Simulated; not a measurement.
A starting guess for MgF2:

```
CELL_PARAMETERS angstrom
      3.05000     0.00000     0.00000
     -1.52500     2.64138     0.00000
      0.00000     0.00000     4.45000
ATOMIC_POSITIONS crystal
  Mg 0.00000 0.00000 0.00000
  F  0.33333 0.66667 0.22000
  F  0.66667 0.33333 0.78000
```

Question: What pressure and largest force component does r²SCAN+D4 in a plane-wave PAW code find here?

Answer: -2.1 GPa and 0.46 eV/Å.

Question: Cell and atoms are relaxed under the start's symmetry. What changes?

Answer: The volume shrinks by 0.7 % and the energy changes by -7 meV/atom; space group P-3m1. Structure at the end of this first relaxation, on a 9×9×6 k-mesh:
```
CELL_PARAMETERS angstrom
      3.06370     0.00000     0.00000
     -1.53185     2.65324     0.00000
      0.00000     0.00000     4.38077
ATOMIC_POSITIONS crystal
  Mg 0.00000 0.00000 0.00000
  F  0.33333 0.66667 0.21287
  F  0.66667 0.33333 0.78713
```

The start of the workflow was typed in or built on a structure type; neither database checked (COD, Materials Project) lists it. It is not the phase usual at ambient conditions (space group No. 136). The cell was relaxed with r²SCAN+D4 under the symmetry of its start; its stability against distortions is not shown here.

Potentials: the earlier of the program's two PAW sets. The files were generated under PBE; for other functionals the program regenerates the frozen cores, and for LDA and PBEsol the local potential too.
